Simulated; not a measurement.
The relaxed structure here is a generated cell of MgB2: the first start was made by placing the elements on the sites of a structure type, and the end was not matched to a known phase here, so it may be hypothetical. Known forms of MgB2 include space group No. 191.

A relaxed structure of MgB$_{2}$. Space group Cmcm (No. 63). Method: PBE (plane waves to 420 eV, PAW, scalar-relativistic).

Space group Cmcm (No. 63); a = 3.067 Å, b = 5.489 Å, c = 15.620 Å, α = β = γ = 90.00°

```json
[
 {"atom": "B", "site": "8f", "symmetry": "m..", "x": "0.0000", "y": "0.4137", "z": "0.0520"},
 {"atom": "B", "site": "8f", "symmetry": "m..", "x": "0.0000", "y": "0.7361", "z": "0.0497"},
 {"atom": "Mg", "site": "8f", "symmetry": "m..", "x": "0.0000", "y": "0.0650", "z": "0.1581"}
]
```
(The calculation used a cell of 12 atoms; values per cell refer to that cell.)

```yaml
volume_per_atom: 10.96 Å³
band_gap: no gap (metallic)
Density of states at the Fermi level: about 0.18 states/eV/atom (0.05 eV Fermi–Dirac broadening, 17×17×3 k-mesh)
shortest_distances: B–B 1.77 Å; B–Mg 2.41 Å; Mg–Mg 2.87 Å
k-mesh: 17×17×3
```

Band energies at high-symmetry points (eV from the Fermi level; labels of this space group; no spin-orbit coupling), from −5 eV up to 5.0 eV:

| point | energies |
|---|---|
| Γ | -4.74 -3.41 -2.30 -2.30 -1.80 -1.78 -1.54 -1.53 -0.58 0.85 0.86 1.71 3.78 4.54 4.77 |
| Y | -4.39 -4.39 -3.26 -2.88 -2.54 -2.01 -0.28 -0.27 -0.26 -0.23 0.75 1.03 2.28 2.76 3.18 3.43 |
| C0 | -4.47 -4.43 -2.50 -2.26 -1.36 -0.98 1.04 1.29 1.38 1.54 2.46 2.84 3.36 4.08 |
| Σ0 | -4.47 -4.43 -2.50 -2.26 -1.36 -0.98 1.04 1.29 1.38 1.54 2.46 2.84 3.36 4.08 |
| Z | -4.11 -4.11 -2.30 -2.30 -1.80 -1.80 -1.54 -1.54 0.45 0.45 0.85 0.85 4.46 4.46 |
| A0 | -4.45 -4.45 -2.39 -2.39 -1.19 -1.19 1.27 1.27 1.75 1.75 1.94 1.94 4.41 4.41 |
| E0 | -4.45 -4.45 -2.39 -2.39 -1.19 -1.19 1.27 1.27 1.75 1.75 1.94 1.94 4.41 4.41 |
| T | -4.39 -4.39 -3.09 -3.09 -2.31 -2.31 -0.28 -0.28 0.21 0.21 0.35 0.35 2.42 2.42 4.04 4.04 4.61 4.61 |

No spin polarisation in the result.

The run could not lose the symmetry of its start: the end is stationary, and may be a saddle point rather than a minimum.

It was reached from a disturbed copy of a hypothetical P6/mmm (No. 191) cell of the Cu2Te type, against which it lies -0.14 eV/atom. That cell is not the known MgB2 (AlB2 type), which has the same space group, so this says nothing about stability against the known phase.
